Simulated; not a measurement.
Unnamed-code input:

Unnamed-code input:
```yaml
crystal:
  lattice:
    - [-2.54368, 2.54368, 1.38786]
    - [2.54368, -2.54368, 1.38786]
    - [2.54368, 2.54368, -1.38786]
  atoms:
    - { symbol: Ag, position: [0.0, 0.0, 0.0] }
    - { symbol: Ag, position: [0.75, 0.25, 0.5] }
kpoints:
  mp_grid: { grid: [13, 13, 13] }
hamiltonian:
  xc: r2scan
  pseudopotentials: { paw: { folder: ./paw }, kind: paw }
scf:
  occupations: { method: gaussian, width: 0.1 }
relax:
  f_tol: 0.02
  max_steps: 150
  cell: {}
output: { eigenvalues: true }
```

Output (shortened):

```
Relaxation: its limit of steps is 150 (relax.max_steps)
Pseudopotentials: kind: paw
Pseudopotential: Ag, paw, valence charge 19
Functional definition: r2SCAN
Crystal: 2 atoms, lattice volume = 35.920 Å³
Basis set: ecut = 500 eV, 893 PW (Γ), exchange–correlation on 120×120×120 points (64 copies of the dense FFT grid, shifted against one another)
Bands: 23, of which v1, the nominal top of the filled ones, is band 19 counted from 1 (18 counted from 0)
Symmetry: 16 space group operations
Space group: I41/amd (ITA 141), of the structure as read, at distance tolerance 3.3e-5 Å
k-points: 196 of 2197
PAW frozen core: Ag, regenerated for the run's functional
Initial density: superposition of atomic densities (chi_scale 0.1, normalization cell)
Initial wavefunctions: pseudopotential atomic-orbital guess
Eigensolver: davidson
Functional: x = r2scan, c = r2scan; τ floored in thin density (d = 2e-4 eV/Å³)
all-band conjugate gradients solve this SCF's bands
SCF 1 converged in 8 iterations: F = -15207.461672 eV  dr2 = 1.04e-8
relax step   1: F+E_penalty+E_count = -15207.46167218 eV  Δ(F+E_penalty+E_count) = +0.000e0 eV  max|allowed force component| = 5.204e-18 eV/Å  Δτ_max = 0.0000 Å  P = +6.262 GPa  Ω = 35.920 Å³  (8 SCF iters, dr2 threshold 1.00e-7 eV, accepted)
density extrapolation: transplant  |δρ|_rms = 2.243e-2 e/Å³  SAD shift = 1.518e-1 e/Å³
Crystal: 2 atoms, lattice volume = 39.001 Å³
Basis set: ecut = 500 eV, 981 PW (Γ), exchange–correlation on 120×120×120 points (64 copies of the dense FFT grid, shifted against one another)
Initial density: handed on by an earlier stage of this run
Initial wavefunctions: those handed on with the density
SCF 2 converged in 8 iterations: F = -15207.514776 eV  dr2 = 1.95e-7
relax step   2: F+E_penalty+E_count = -15207.51477614 eV  Δ(F+E_penalty+E_count) = -5.310e-2 eV  max|allowed force component| = 3.469e-18 eV/Å  Δτ_max = 0.0000 Å  P = -1.827 GPa  Ω = 39.001 Å³  energy of the carried Pulay correction = -1.572e-3 eV  (8 SCF …
density extrapolation: transplant  |δρ|_rms = 1.993e-2 e/Å³  SAD shift = 3.114e-2 e/Å³
Crystal: 2 atoms, lattice volume = 38.300 Å³
Basis set: ecut = 500 eV, 965 PW (Γ), exchange–correlation on 120×120×120 points (64 copies of the dense FFT grid, shifted against one another)
SCF 3 converged in 6 iterations: F = -15207.520263 eV  dr2 = 2.76e-8
relax step   3: F+E_penalty+E_count = -15207.52026330 eV  Δ(F+E_penalty+E_count) = -5.487e-3 eV  max|allowed force component| = 1.735e-18 eV/Å  Δτ_max = 0.0000 Å  P = -0.377 GPa  Ω = 38.300 Å³  energy of the carried Pulay correction = -1.222e-3 eV  (6 SCF …
density extrapolation: transplant  |δρ|_rms = 2.049e-2 e/Å³  SAD shift = 8.468e-3 e/Å³
Crystal: 2 atoms, lattice volume = 38.120 Å³
Basis set: ecut = 500 eV, 949 PW (Γ), exchange–correlation on 120×120×120 points (64 copies of the dense FFT grid, shifted against one another)
SCF 4 converged in 5 iterations: F = -15207.520598 eV  dr2 = 8.43e-8
relax step   4: F+E_penalty+E_count = -15207.52059794 eV  Δ(F+E_penalty+E_count) = -3.346e-4 eV  max|allowed force component| = 0.000e0 eV/Å  Δτ_max = 0.0000 Å  P = +0.027 GPa  Ω = 38.120 Å³  energy of the carried Pulay correction = -1.131e-3 eV  (5 SCF …
Crystal: 2 atoms, lattice volume = 38.120 Å³
Initial wavefunctions: pseudopotential atomic-orbital guess (no wavefunctions were taken with the density)
SCF 5 converged in 6 iterations: F = -15207.521955 eV  dr2 = 1.86e-11
relax step   5: F+E_penalty+E_count = -15207.52195547 eV  Δ(F+E_penalty+E_count) = -1.358e-3 eV  max|allowed force component| = 1.388e-17 eV/Å  Δτ_max = 0.0000 Å  P = +0.050 GPa  Ω = 38.120 Å³  stress off target by 6.62e-2 GPa  SCF on the basis re-selected at …
density extrapolation: transplant  |δρ|_rms = 2.066e-2 e/Å³  SAD shift = 1.114e-3 e/Å³
Crystal: 2 atoms, lattice volume = 38.143 Å³
SCF 6 converged in 4 iterations: F = -15207.521950 eV  dr2 = 9.71e-9
relax step   6: F+E_penalty+E_count = -15207.52194966 eV  Δ(F+E_penalty+E_count) = +5.812e-6 eV  max|allowed force component| = 1.735e-18 eV/Å  Δτ_max = 0.0000 Å  P = +0.001 GPa  Ω = 38.143 Å³  energy of the carried Pulay correction = -1.054e-5 eV  (4 SCF …
Crystal: 2 atoms, lattice volume = 38.143 Å³
SCF 7 converged in 5 iterations: F = -15207.521961 eV  dr2 = 1.95e-12
relax step   7: F+E_penalty+E_count = -15207.52196097 eV  Δ(F+E_penalty+E_count) = -1.131e-5 eV  max|allowed force component| = 1.041e-17 eV/Å  Δτ_max = 0.0000 Å  P = +0.001 GPa  Ω = 38.143 Å³  stress off target by 6.69e-4 GPa  SCF on the basis re-selected at …
SCF converged after 5 iterations
Stability not checked: this state was not tested for a lower state beside it, because too few of the mixer's solves of this state at the end of the SCF gave a …
Free energy (F): -15207.521961 eV
Harris-Foulkes:  -15207.521961 eV  (|F-HF|=3.64e-12)
Internal energy: -15207.520063 eV  (E = F + TS)
E sigma→0 (E₀):  -15207.521012 eV
Entropy (-TS):   -0.001898 eV (-0.949 meV/atom)
Fermi energy:    14.856921 eV
--- Per-component energies (eV) ---
  E_band       = -596.202525
  E_kinetic    = 938.405681
  E_local      = -4641.659694  (includes V_loc(G=0)·N_el)
  E_nonlocal   = 66.217178
  E_hartree    = 2247.895031
  E_xc         = -301.616246
  E_vxc        = -444.193717  (∫ρ·V_xc dr)
  E_paw        = -7956.164756  (= ΣΔE_a)
  E_vpaw       = -1043.238159  (= ΣTr[D̂ρ^β])
  E_aug_tail   = 0.000305  (compensation charges beyond the density's cutoff)
  E_vtau       = 32.475922  (kinetic-family band-sum trace: ∫τ·v_τ [+ j·A + Jᵃ·Aᵃ] dr)
  E_ewald      = -5559.578951
  E_core_change = -1.018612  (= ΣΔE_core)
  E_smearing   = -0.001898  (= −TS)
  E_closure    = 0.000000  (closes the sum)
  Σ components = -15207.521961   (vs F -15207.521961, Δ=0.00e0)
--- Forces (eV/Å), atoms counted from 1 ---
  atom   1  Ag     0.00000000     0.00000000     0.00000000
  atom   2  Ag     0.00000000     0.00000000     0.00000000
  max |Σ_I F_I| component: 6.94e-18 eV/Å
--- Stress (GPa, compression-positive) ---
        0.000669       0.000000       0.000000
        0.000000       0.000669       0.000000
        0.000000       0.000000       0.000353
  P = ⅓ Tr σ = 0.0006 GPa (0.006 kbar)
  The stress holds the Pulay correction. Without it, at fixed plane waves, as pw.x and ABINIT print it: P = -0.0749 GPa
  The stress includes an estimate of the error left by incomplete SCF convergence (largest component -0.0001 GPa).
--- Band table (eV; the first three rows and the last of 196) ---
  k-point 0: bands = ["-79.6610", "-79.6311", "-42.3317", "-42.3317", "-42.1777", "-42.1761", "-42.1761", "-42.1751", "7.7564", "8.5460", "8.7260", "9.0292", "9.1982", "11.0327", "11.0327", "11.0641", "11.0641", "11.6528", "12.2737", "19.2778", "19.2778", "23.7350", "25.3965"]
  k-point 1: bands = ["-79.6605", "-79.6316", "-42.3297", "-42.3296", "-42.1849", "-42.1785", "-42.1749", "-42.1712", "7.8304", "8.5860", "8.7529", "9.0194", "9.1909", "11.0202", "11.0431", "11.0739", "11.0757", "11.6237", "12.1960", "18.7000", "19.4430", "24.1111", "25.7057"]
  k-point 2: bands = ["-79.6592", "-79.6329", "-42.3240", "-42.3233", "-42.1951", "-42.1855", "-42.1741", "-42.1675", "8.0452", "8.7021", "8.8337", "8.9942", "9.1766", "10.9727", "11.0710", "11.0959", "11.1087", "11.5441", "11.9975", "17.4721", "19.9118", "24.5406", "26.8286"]
  k-point 195: bands = ["-79.6462", "-79.6458", "-42.3501", "-42.3480", "-42.1783", "-42.1766", "-42.1620", "-42.1613", "8.8472", "8.8659", "9.2663", "9.2928", "10.5856", "10.6537", "11.1087", "11.1119", "11.1479", "11.1575", "13.9260", "14.3346", "16.8969", …
  band table: 23 of 23 bands, residual norms ≤ 1.0e-3 eV
--- Relaxed structure (5 steps of the walk, 5 accepted, 2 SCFs on fresh bases) ---
  F+E_penalty+E_count = -15207.52196097 eV   max|allowed force component| = 1.041e-17 eV/Å   (the final SCF, on the basis selected at the relaxed cell)
to start a new deck from the relaxed geometry:
  cell:  # Å, volume = 38.1426 Å³
    - [-2.629364413494282, 2.629364413494282, 1.379269340569716]
    - [2.629364413494282, -2.629364413494282, 1.379269340569716]
    - [2.629364413494282, 2.629364413494282, -1.379269340569716]
  atoms:
    - { symbol: Ag, position: [0.0, 0.0, 0.0] }
    - { symbol: Ag, position: [0.75, 0.24999999999999997, 0.5] }
```

Cost: around 2.3 core-minutes (rough) on shared cores.

Space group I4_1/amd (β-Sn type). The start of the workflow was typed in or built on a structure type; neither database checked (COD, Materials Project) lists it. It is not the phase usual at ambient conditions (space group No. 225). The cell was relaxed with r²SCAN under the symmetry of its start; whether a distortion lowers the energy is not shown. The run is not spin-polarised. Scalar-relativistic: spin–orbit coupling is off unless named, which matters more the heavier the elements.

Potentials: the earlier of the program's two PAW sets. The files were generated under PBE; for other functionals the program regenerates the frozen cores, and for LDA and PBEsol the local potential too.

The unnamed code is a plane-wave DFT program.
